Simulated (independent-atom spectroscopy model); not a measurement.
Calculated: specular X-ray reflectivity by Parratt recursion with Névot-Croce roughness and Henke factors; no beam divergence or background; θ is the grazing angle of incidence, not 2θ. Photon energy 8047.8 eV (λ = 1.5406 Å).

Problem. A film of Al lies on SiC (density 3.21 g/cm³, roughness 0.52 nm). What thickness, density and surface roughness give this curve?

(θ (°), log₁₀ R): (0.070, 0.00), (0.090, -0.01), (0.110, -0.01), (0.130, -0.01), (0.150, -0.01), (0.170, -0.02), (0.190, -0.02), (0.210, -0.03), (0.230, -0.06), (0.250, -0.42), (0.270, -1.25), (0.290, -1.01), (0.310, -1.15), (0.330, -1.84), (0.350, -1.63), (0.370, -1.57), (0.390, -1.95), (0.410, -2.26), (0.430, -2.02), (0.450, -2.03), (0.470, -2.37), (0.490, -2.62), (0.510, -2.39), (0.530, -2.37), (0.550, -2.63), (0.570, -2.94), (0.590, -2.76), (0.610, -2.65), (0.630, -2.82), (0.650, -3.15), (0.670, -3.12), (0.690, -2.94), (0.710, -2.99), (0.730, -3.27), (0.750, -3.45), (0.770, -3.25), (0.790, -3.17), (0.810, -3.34), (0.830, -3.64), (0.850, -3.58)

Solution. The curve was made with thickness 46.8 nm, density 2.69 g/cm³ and roughness 0.39 nm. In a fit the fringe spacing fixes the thickness, the fringe contrast the density (the film is lighter than the substrate, whose critical angle can dominate), and the decay at high angle the roughness. Three successive clear minima on this grid, from 0.65° to 0.83°, give λ/(2Δsin θ) ≈ 49 nm without a refraction correction.
